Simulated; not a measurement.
CaO:
```
CELL_PARAMETERS angstrom
      3.98124     0.00000     0.00000
     -1.99062     3.44786     0.00000
      0.00000     0.00000     4.76953
ATOMIC_POSITIONS crystal
  Ca 0.33333 0.66667 0.75000
  Ca 0.66667 0.33333 0.25000
  O  0.33333 0.66667 0.25000
  O  0.66667 0.33333 0.75000
```

Relaxed with r²SCAN.

Problem. Give charges and volumes of the independent atoms from Bader basins, r²SCAN in a plane-wave PAW code.

Solution. 

```tsv
atom	Bader charge (e)	Bader volume (Å³)
Ca1	+1.52	12.9
O3	-1.52	19.8
```

Space group P6_3/mmc. The workflow started from a Materials Project entry (that database holds measured and hypothetical structures alike); the Crystallography Open Database copy checked does not list it. It is not the phase usual at ambient conditions (space group No. 225). Symmetry was held in the r²SCAN relaxation; of distortions, only those at the zone centre were tested.

Potentials: the later of the program's two PAW sets.
